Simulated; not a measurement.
BRu (CsCl type), relaxed with PBEsol (plane waves, PAW): a = b = c = 2.6714 Å, α = β = γ = 90.00°.

| Property | Result |
|---|---|
| ΔH_f (eV/atom) | 0.01 |
| B₀ by P(V) fit (GPa) | 349 |

Problem. The same phase is relaxed and computed with PBE in the same code. What are the cell and these values now?

Solution. a = b = c = 2.6938 Å, α = β = γ = 90.00°.

- ΔH_f (eV/atom) = 0.07
- B₀ by P(V) fit (GPa) = 322

Constructed cells (a structure type filled with these elements, in neither database checked): BRu, CsCl type. All cells were relaxed under the symmetry of their starts (and spin orders); stability against distortions was not tested throughout. Rows with no word on spin ran without spin polarisation. Scalar-relativistic: spin–orbit coupling is off unless named, which matters more the heavier the elements.

Potentials: the earlier of the program's two PAW sets. The files were generated under PBE; for other functionals the program regenerates the frozen cores, and for LDA and PBEsol the local potential too.

The program is a plane-wave DFT code.

Formation energies count from the lowest solids of the elements computed at the same level, not from gases.
